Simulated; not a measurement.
AlGaN$_{2}$ in space group P-4m2 (No. 115; Al on 1c, Ga on 1a, N on 2g) at seven volumes, DFT-LDA with PAW potentials, shape and atoms relaxed at each. One row is withheld.

```tsv
V (Å³/atom)	P (GPa)	gap on the k-mesh (eV)
9.680	23.57	3.46
9.999	14.48	3.45
10.318	6.69	3.28
10.637	0.00	3.05
10.957	-5.75	2.83
11.276	?	?
11.595	-14.89	2.42
```

Q: Fit the shown pressures and predict the withheld one.

A: P = (3/2)B₀(x^(7/2) − x^(5/2))[1 + (3/4)(B′ − 4)(x − 1)] with x = (V₀/V)^(2/3). Least squares on the six rows gives V₀ = 10.637 Å³/atom, B₀ = 206 GPa, B′ = 4.09. At V = 11.276, x = 0.9619 and P = -10.67 GPa. The run itself gave -10.67 GPa.

Q: Do the same for the gap.

A: A parabola in y = ln(V/V₀) gives E_g = 3.08 + (-6.3)y + (-18)y² eV; at y = 0.0583 that is 2.65 eV. The run gave 2.62 eV. The parabola is only a rough description: the gap hardly changes between the two smallest volumes but falls steadily from there on, which suggests that a different band state forms the edge under strong compression. A single smooth curve blurs that kink, so its coefficients aren't the deformation potentials of one pair of band edges.

The first step of the workflow began from a Materials Project structure, measured or hypothetical; the Crystallography Open Database copy checked does not list it. With Al and Ga taken as one species the cell has the higher symmetry F-43m, so it may be an ordered model of a mixed-site phase. Whether it is the stable phase at ambient conditions was not checked. The LDA relaxation kept the symmetry of its start; phonons on a q-mesh show no instability. Scalar-relativistic: spin–orbit coupling is off unless named, which matters more the heavier the elements.

Potentials: the later of the program's two PAW sets.
